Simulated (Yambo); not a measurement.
BSE-type run in Yambo on GeSi (zinc blende, space group F-43m, No. 216), at zero momentum.

Quantum ESPRESSO step (PBE, PseudoDojo standard norm-conserving files, scalar-relativistic):
```
&CONTROL
  calculation = 'nscf'
  pseudo_dir = './pseudo'
  outdir = './out'
/
&SYSTEM
  ibrav = 0
  nat = 2
  ntyp = 2
  ecutwfc = 78.0
  ecutrho = 312.0
  occupations = 'fixed'
  force_symmorphic = .true.
  nbnd = 28
/
&ELECTRONS
  conv_thr = 2e-09
  diago_full_acc = .true.
  diago_thr_init = 1e-08
/
ATOMIC_SPECIES
Si 28.0850 Si.upf
Ge 72.6300 Ge.upf
CELL_PARAMETERS angstrom
  0.000000000000   2.769190756000   2.769190756000
  2.769190756000   0.000000000000   2.769190756000
  2.769190756000   2.769190756000   0.000000000000
ATOMIC_POSITIONS crystal
Si   0.000000000000   0.000000000000   0.000000000000
Ge   0.250000000000   0.250000000000   0.250000000000
K_POINTS automatic
10 10 10 0 0 0
```

Yambo input:
```
rim_cut
optics
bse
bss
dipoles
em1s
RandQpts= 1000000
RandGvec= 1 Ry
FFTGvecs= 40 Ry
Chimod= "HARTREE"
BSKmod= "SEX"
BSEmod= "resonant"
BSSmod= "hs"
BSENGexx= 15 Ry
BSENGBlk= 4 Ry
% BSEQptR
 1 | 1 |
%
% BSEBands
 7 | 13 |
%
% BEnRange
 0.0 | 8.2 | eV
%
% BDmRange
 0.15 | 0.15 | eV
%
BEnSteps= 164
% BLongDir
 1.0 | 0.0 | 0.0 |
%
BSHayTrs= -0.02
BSSNEig= 24
WRbsWF
% BndsRnXs
 1 | 23 |
%
NGsBlkXs= 4 Ry
% LongDrXs
 1.0 | 1.0 | 1.0 |
%
```

From the report:

The dimension is k points × valence × conduction bands = 1000 × 3 × 4 = 12000.
```
  [SLEPC] Approach                          : Krylov-Schur
  [SLEPC] Number of requested eigenvalues   :  24
  [SLEPC] Number of eigenvalues        [NEV]:  24
   [K] Dimension                                    :  12000
   [K] Bands                                        :   7  13
   [K] Exchange res                                 : yes
   [K] Correlation res                              : yes
   [K] W interaction is bare                        : no
   [K] RL vectors exchange                          :  307
   [K] RL vectors correlation                       :   59
   [W] Matrix size                                  :   59
   [W] Bands                                        :   1  23
   [W] Coulomb Cutoff                               : none
   [W] Hxc Kernel                                   : HARTREE
```

Bands and orbitals come from the standard potentials; the scissor and the G0W0 gaps come from a run at the same geometry on the stringent ones, which hold whole semicore shells in the valence.

Spin-orbit coupling is not included.

Geometry relaxed with PBEsol.

The structure is a Materials Project entry; no match was found in the copy of COD used, and its stability was not checked.
